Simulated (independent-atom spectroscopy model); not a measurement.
## X-ray reflectivity of Al / SiC

Model calculation of the specular X-ray reflectivity by Parratt recursion with Névot-Croce roughness and Henke factors; no beam divergence or background; θ is the grazing angle of incidence, not 2θ. Photon energy 6930.3 eV; layers from the top.

```
layer  density (g/cm³)  thickness (nm)  roughness of its top (nm)
   Al             2.43            3.14                       0.46
  SiC             3.21       substrate                       0.59
```

(θ (°), log₁₀ R): (0.100, -0.01), (0.150, -0.01), (0.200, -0.02), (0.250, -0.03), (0.300, -0.12), (0.350, -1.04), (0.400, -1.50), (0.450, -1.87), (0.500, -2.18), (0.550, -2.46), (0.600, -2.73), (0.650, -2.97), (0.700, -3.20), (0.750, -3.40), (0.800, -3.57), (0.850, -3.71), (0.900, -3.80), (0.950, -3.87), (1.000, -3.91), (1.050, -3.95), (1.100, -3.98), (1.150, -4.01), (1.200, -4.04), (1.250, -4.08), (1.300, -4.12), (1.350, -4.17), (1.400, -4.22), (1.450, -4.28), (1.500, -4.34), (1.550, -4.41), (1.600, -4.48), (1.650, -4.56), (1.700, -4.64), (1.750, -4.72), (1.800, -4.81), (1.850, -4.91), (1.900, -5.01), (1.950, -5.11), (2.000, -5.22), (2.050, -5.33), (2.100, -5.44), (2.150, -5.55), (2.200, -5.66), (2.250, -5.77), (2.300, -5.87), (2.350, -5.96), (2.400, -6.04), (2.450, -6.11), (2.500, -6.17), (2.550, -6.22)

The reflectivity stays below one half from 0.35° on. Away from its ends the grid shows no minima deeper than 0.02 in log₁₀ R, and log₁₀ R is -6.2 at 2.55°.
